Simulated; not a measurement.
Hg:
```
Hg
1.0
    1.74333     1.00651     2.15255
   -1.74333     1.00651     2.15255
    0.00000    -2.01303     2.15255
Hg
1
Direct
  0.00000   0.00000   0.00000
```

Relaxed with LDA. Special points in fractions of this cell's reciprocal vectors: Γ (0.000, 0.000, 0.000); T (0.500, 0.500, 0.500); H2 (0.688, 0.312, 0.500); H0 (0.500, -0.312, 0.312); L (0.500, 0.000, 0.000); S0 (0.406, -0.406, 0.000); S2 (0.594, 0.000, 0.406); F (0.500, 0.000, 0.500).

**Question.** List the band energies nearest the Fermi level at these points for plane-wave PAW LDA.

**Answer.** In eV from the Fermi level; about four levels below and at most two above (degenerate sets whole), none deeper than 8.9 eV; … stands for higher levels left out; points with the same levels are listed once.

```tsv
k	below	above
Γ	-7.96 -7.96 -6.30 -6.18 -6.18	11.60 …
T	-7.46 -7.46 -5.41 -5.41	0.10 2.02 …
H2	-7.62 -6.81 -6.73 -5.68	1.06 2.63 …
L	-6.31 -5.97 -2.22 -2.18	…
S0	-6.30 -6.08 -5.83 -0.24	0.87 …
F	-6.20 -6.03 -5.32 -0.19	0.99 …
```

Space group R-3m (simple rhombohedral). The LDA relaxation kept the symmetry of its start. The substance is a gas or liquid at ambient conditions; this is its low-temperature solid. Spin–orbit coupling is left out wherever it is not named.

Potentials: the later of the program's two PAW sets.
